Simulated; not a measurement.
KCl:
```
CELL_PARAMETERS angstrom
      0.00000     3.17235     3.17235
      3.17235     0.00000     3.17235
      3.17235     3.17235     0.00000
ATOMIC_POSITIONS crystal
  K  0.00000 0.00000 0.00000
  Cl 0.50000 0.50000 0.50000
```

Relaxed with HSE06. Special points in fractions of this cell's reciprocal vectors: Γ (0.000, 0.000, 0.000); X (0.500, 0.000, 0.500); U (0.625, 0.250, 0.625); K (0.375, 0.375, 0.750); L (0.500, 0.500, 0.500); W (0.500, 0.250, 0.750).

Problem. List the band energies nearest the valence-band maximum at these points for HSE06 (plane waves, PAW).

Solution. In eV from the valence-band maximum; about four levels below and three above (degenerate sets whole), none deeper than 8.9 eV; points with the same levels are listed once.

```tsv
k	below	above
Γ	0.00 0.00 0.00	6.41 9.89 9.89 9.89
X	-0.68 -0.23 -0.23	7.91 9.69 11.34
U	-0.58 -0.55 -0.29	8.65 10.43 10.66
L	-1.05 -0.32 -0.32	8.82 9.99 12.22 12.22
W	-0.48 -0.48 -0.48	9.41 9.41 10.84
```

Space group Fm-3m (rock salt). The HSE06 relaxation kept the symmetry of its start. The hybrid was solved on a coarse mesh, the path and, where they were found, the r²SCAN edge points; its band edges are the extreme levels among these.

Potentials: the later of the program's two PAW sets.
